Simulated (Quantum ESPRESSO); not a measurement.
```yaml
crystal:
  lattice:
    - [4.47169, 0.00000, 0.00000]
    - [0.00000, 4.47169, 0.00000]
    - [0.00000, 0.00000, 4.47169]
  atoms:
    - { symbol: Al, position: [0.00000, 0.00000, 0.00000] }
    - { symbol: Ga, position: [0.50000, 0.50000, 0.00000] }
    - { symbol: Ga, position: [0.00000, 0.50000, 0.50000] }
    - { symbol: Ga, position: [0.50000, 0.00000, 0.50000] }
    - { symbol: N, position: [0.75571, 0.75571, 0.24429] }
    - { symbol: N, position: [0.75571, 0.24429, 0.75571] }
    - { symbol: N, position: [0.24429, 0.24429, 0.24429] }
    - { symbol: N, position: [0.24429, 0.75571, 0.75571] }
```
The cell comes from the Materials Project (a computed structure). It is AlGa3N4 in P-43m; whether this form has been observed was not checked. Stability against distortions was not tested.

A lattice sum over point charges, one formal value an element (Al +3, Ga +3, N -3), with no Sternheimer factor, costs far less than a self-consistent run. Taken along the main axis of each site's self-consistent tensor, it gives:

```tsv
site	V along that axis, point charges (a.u.)
Ga (atoms 2, 3, 4)	0.017
N (atoms 5, 6, 7, 8)	0.017
```

How do the values of the PAW reconstruction of the field gradient on a scalar-relativistic PBE ground state (a modified build of Quantum ESPRESSO, JTH datasets) compare?


| site | Vzz, PAW (a.u.) | PAW over point charges |
|---|---|---|
| Ga | 0.107 | 6.2 |
| N | -0.175 | -10 |
Along that axis the sign differs on N.  Cores are frozen. Against all-electron runs on small test molecules, this scheme's |Vzz| missed by −8 % on Ga, under 1 % on N.
